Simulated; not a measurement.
Q: HgF₂ (fluorite, Fm-3m) is relaxed with DFT-r²SCAN+D4 with PAW potentials. What lattice parameters of the conventional cell result?

A: a = 5.535 Å.

Q: Is it a metal or does it have a gap at this level?

A: A gap of 1.50 eV, direct.

The workflow started from a Materials Project entry (that database holds measured and hypothetical structures alike); the Crystallography Open Database files this formula in space group No. 225, but the cells were not matched. Its standing as an ambient phase is unchecked. The cell was relaxed with r²SCAN+D4 under the symmetry of its start; whether a distortion lowers the energy is not shown. Scalar-relativistic: spin–orbit coupling is off unless named, which matters more the heavier the elements.

Potentials: the later of the program's two PAW sets.
